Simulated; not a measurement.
IrW:
```cif
data_Ir2W2
_chemical_formula_sum 'Ir2 W2'
_space_group_name_H-M_alt 'P 1'
_space_group_IT_number 1
_cell_length_a 4.48023
_cell_length_b 2.78455
_cell_length_c 4.85670
_cell_angle_alpha 90.000
_cell_angle_beta 90.000
_cell_angle_gamma 90.000
loop_
_space_group_symop_operation_xyz
  'x, y, z'
loop_
_atom_site_label
_atom_site_type_symbol
_atom_site_fract_x
_atom_site_fract_y
_atom_site_fract_z
_atom_site_occupancy
Ir1 Ir 0.25000 0.50000 0.67668 1
Ir2 Ir 0.75000 0.50000 0.32332 1
W1 W 0.25000 0.00000 0.17247 1
W2 W 0.75000 0.00000 0.82753 1
```

Relaxed with PBE.

Task: Which orbitals make up the states near the Fermi level in PBE (plane waves, PAW)?

Result: Within 0.5 eV of the Fermi level: W 5d 55 %, Ir 5d 32 %, outside the projected shells 8 %. Projections are on Löwdin-orthogonalised atomic valence shells; empty p or d shells of many metals are not among them.

Task: Tabulate the density of states.

Result: States/eV per cell of 4 atoms, in 0.25 eV bins, energy from the Fermi level.

```
E (eV)  total  Ir 5d  W 5d  Ir 6s
------  -----  -----  ----  -----
-7.85    0.47   0.02  0.02   0.21
-7.60    0.52   0.03  0.03   0.23
-7.35    0.63   0.05  0.05   0.27
-7.10    0.78   0.08  0.08   0.32
-6.85    1.16   0.20  0.20   0.42
-6.60    2.54   0.77  0.70   0.64
-6.35    2.93   1.11  0.82   0.51
-6.10    3.33   1.45  0.96   0.42
-5.85    4.06   1.96  1.26   0.35
-5.60    4.49   2.36  1.37   0.29
-5.35    4.62   2.63  1.44   0.21
-5.10    3.63   2.08  1.16   0.16
-4.85    3.29   1.93  1.04   0.13
-4.60    5.44   3.50  1.49   0.16
-4.35    4.61   3.09  1.20   0.10
-4.10    4.45   3.09  1.06   0.10
-3.85    4.64   2.99  1.30   0.13
-3.60    4.87   3.12  1.38   0.12
-3.35    2.39   1.59  0.60   0.06
-3.10    4.11   2.84  0.97   0.11
-2.85    5.40   3.48  1.52   0.16
-2.60    4.84   3.06  1.43   0.14
-2.35    6.20   3.83  1.87   0.19
-2.10    5.97   3.64  1.82   0.15
-1.85    4.62   2.52  1.69   0.11
-1.60    3.36   1.67  1.37   0.10
-1.35    4.45   2.00  2.01   0.12
-1.10    5.11   2.07  2.53   0.11
-0.85    4.71   1.82  2.38   0.09
-0.60    4.39   1.50  2.34   0.09
-0.35    3.69   1.14  2.07   0.07
-0.10    2.76   0.90  1.49   0.05
0.15     2.18   0.71  1.18   0.04
0.40     1.76   0.56  1.00   0.03
0.65     1.62   0.51  0.94   0.02
0.90     1.87   0.60  1.10   0.02
1.15     2.33   0.86  1.33   0.03
1.40     2.85   1.10  1.61   0.05
1.65     3.05   1.25  1.63   0.08
1.90     3.96   1.52  2.20   0.11
2.15     4.02   1.35  2.39   0.09
2.40     3.90   1.13  2.47   0.10
2.65     3.61   0.88  2.43   0.11
2.90     3.12   0.76  2.05   0.14
3.15     3.80   0.80  2.64   0.11
```

Space group Pmma. The workflow started from an entry of the Crystallography Open Database (COD). Whether it is the stable phase at ambient conditions was not checked. Symmetry was held in the PBE relaxation; whether a distortion lowers the energy is not shown. The run is not spin-polarised. Spin–orbit coupling is left out wherever it is not named.

Potentials: the later of the program's two PAW sets.
